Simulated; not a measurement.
## Dy₃AlC: a first pass over candidate cells

Computed with DFT PBE, scalar-relativistic, plane waves, PAW, and for the lanthanide a 4f-in-core norm-conserving potential. Each cell gets a short relaxation within its symmetry: 630 eV, a coarse mesh through Γ, smearing of 0.2 eV, at most 16 steps to 0.08 eV/Å and 0.8 GPa. No spin polarisation. Energies are free energies per atom, good to about 0.1 eV/atom between metallic cells, end volumes are rough, and groups of ends are read at 0.1 Å.

The candidates are structure types from databases with the species swapped and random cells on Wyckoff sites, with guessed sizes.

```
 #              made from                       sites  V start (Å³/atom)
 1    random sites (Cmcm)      Dy 8d, 4b; Al 4c; C 4c               22.3
 2  random sites (P4/mmm)      Dy 1d, 2g; Al 1c; C 1b               21.7
 3   random sites (Pm-3m)          Dy 3c; Al 1a; C 1b               24.5
 4   random sites (I-4m2)      Dy 4e, 2a; Al 2b; C 2c               23.5
 5    Ce3AlO cell (Pm-3m)          Dy 3d; Al 1a; C 1b               20.4
 6    random sites (Amm2)      Dy 4d, 2b; Al 2b; C 2a               20.2
 7    random sites (Amm2)      Dy 4d, 2a; Al 2b; C 2b               20.5
 8   Mn3GeC cell (I4/mcm)      Dy 8h, 4a; Al 4b; C 4c               17.4
 9   SrRuO3 cell (I4/mcm)      Dy 8h, 4a; Al 4c; C 4b               18.1
10    random sites (C2/m)      Dy 4e, 2b; Al 2c; C 2d               23.5
11       Ag3SI cell (R32)          Dy 9e; Al 3b; C 3a               20.3
12  random sites (P6/mmm)  Dy 3f, 2e, 1a; Al 2d; C 2c               24.6
13    BaRuO3 cell (Pm-3m)          Dy 3c; Al 1b; C 1a               18.3
14   SrCoO3 cell (P4/mbm)      Dy 4g, 2c; Al 2b; C 2d               17.5
15     ZrPbO3 cell (Amm2)      Dy 4e, 2a; Al 2b; C 2a               20.2
16       RbIO3 cell (R3m)          Dy 9b; Al 3a; C 3a               17.1
17   random sites (P-6m2)      Dy 2g, 1f; Al 1b; C 1d               24.0
18    random sites (R-3m)          Dy 9d; Al 3b; C 3a               23.5
19    random sites (Cmmm)      Dy 4h, 2a; Al 2b; C 2d               21.6
20     TiPbO3 cell (Pmmm)  Dy 1g, 1f, 1d; Al 1h; C 1a               19.0
21   random sites (P-62m)          Dy 3g; Al 1b; C 1a               25.9
22    HgAsO3 cell (P-31m)          Dy 6k; Al 2e; C 2d               21.4
23    random sites (P4mm)      Dy 2c, 1b; Al 1b; C 1b               25.3
24   random sites (I-4m2)      Dy 2d, 4e; Al 2c; C 2b               21.2
```

Question: Which candidates end lowest after the short relaxation, and how do the others rank?

Answer: The lowest end has space group Pm-3m (No. 221) and 23.2 Å³/atom; candidates 3, 6, 8, 11, 14 and 16 all fall into it. Stopped early on the way there: 18. The lowest start before relaxing, candidate 3, is one of them. 1 other end lies within 0.1 eV/atom of it, so the top isn't resolved yet.

| # | E start (eV/atom) | E end (eV/atom) | end group | V end (Å³/atom) | finished | same end as |
| --- | --- | --- | --- | --- | --- | --- |
| 8 | 0.55 | 0.00 | Pm-3m | 23.2 | yes | - |
| 14 | 0.60 | 0.00 | Pm-3m | 23.1 | yes | 8 |
| 16 | 2.06 | 0.01 | Pm-3m | 23.1 | yes | 8 |
| 18 | 2.76 | 0.01 | Pm-3m | 23.0 | stopped early | 8 |
| 11 | 0.47 | 0.01 | Pm-3m | 23.1 | yes | 8 |
| 6 | 1.92 | 0.01 | Pm-3m | 23.1 | yes | 8 |
| 3 | 0.03 | 0.01 | Pm-3m | 23.3 | yes | 8 |
| 2 | 0.66 | 0.10 | P4/mmm | 22.1 | yes | - |
| 7 | 2.99 | 0.53 | Amm2 | 22.0 | stopped early | - |
| 22 | 2.26 | 0.59 | P-31m | 31.8 | yes | - |
| 4 | 3.83 | 0.61 | I-4m2 | 26.9 | stopped early | - |
| 19 | 1.56 | 0.64 | Cmmm | 23.7 | yes | - |
| 15 | 2.52 | 0.81 | Amm2 | 25.6 | stopped early | - |
| 10 | 1.37 | 0.85 | C2/m | 26.7 | yes | - |
| 23 | 3.84 | 0.88 | P4mm | 34.8 | yes | - |
| 1 | 2.81 | 1.11 | P6_3/mmc | 29.6 | stopped early | - |
| 21 | 3.16 | 1.25 | P6/mmm | 26.2 | yes | - |
| 9 | 2.80 | 1.43 | I4/mcm | 27.5 | yes | - |
| 24 | 2.09 | 1.49 | I-4m2 | 28.2 | yes | - |
| 17 | 2.77 | 1.59 | P-6m2 | 30.0 | yes | - |
| 12 | 3.66 | 1.77 | P6/mmm | 39.5 | yes | - |
| 5 | 2.48 | 1.83 | Pm-3m | 30.2 | yes | - |
| 20 | 2.79 | 1.83 | Pm-3m | 30.1 | yes | 5 |
| 13 | 2.93 | 1.83 | Pm-3m | 30.0 | yes | 5 |

Energies count from the lowest end; groups are read at 0.1 Å. Cells stopped early, at the step cap or the time limit, are upper bounds. Ends are matched loosely, so a merged end can be a slightly distorted copy, and ends listed apart can be strained forms of one structure.

The runs shown took about 81 CPU minutes on Intel(R) Xeon(R) Processor @ 2.50GHz (Skylake/Cascade Lake), a shared host. Some types were kept out of the candidates beforehand, so the set may lack a known form.

The lanthanide is trivalent by construction, without f bands, f moments or other valences.
